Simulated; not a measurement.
Given:

Rb$_{2}$NiO$_{2}$:
```cif
data_NiO2Rb2
_chemical_formula_sum 'Rb2 Ni1 O2'
_space_group_name_H-M_alt 'P 1'
_space_group_IT_number 1
_cell_length_a 7.17330
_cell_length_b 7.17330
_cell_length_c 7.17330
_cell_angle_alpha 146.344
_cell_angle_beta 146.344
_cell_angle_gamma 48.336
loop_
_space_group_symop_operation_xyz
  'x, y, z'
loop_
_atom_site_label
_atom_site_type_symbol
_atom_site_fract_x
_atom_site_fract_y
_atom_site_fract_z
_atom_site_occupancy
Rb1 Rb 0.34774 0.34774 0.00000 1
Rb2 Rb 0.65226 0.65226 0.00000 1
Ni1 Ni 0.00000 0.00000 0.00000 1
O1 O 0.87133 0.87133 0.00000 1
O2 O 0.12867 0.12867 0.00000 1
```
The run is spin-polarised, in the one order tried: ferromagnetic.

This is the r²SCAN-relaxed structure.

**Question.** All from DFT-r²SCAN with PAW potentials, unless another level is named. Predict the Bader charges.

**Answer.** Rb +0.83, Ni +0.69, O -1.18 e.

Space group I4/mmm. The first step of the workflow began from a Materials Project structure, measured or hypothetical; the Crystallography Open Database files this formula in space group No. 139, but the cells were not matched. Its standing as an ambient phase is unchecked. The cell was relaxed with r²SCAN under the symmetry of its start; whether a distortion lowers the energy is not shown. The final state is ferromagnetic, the only order run, not a proven ground state. The cell computed holds one magnetic atom, so no antiferromagnetic order was within reach. Other orbital occupations within this spin state were not tried. No Hubbard U is applied.

Potentials: the later of the program's two PAW sets.
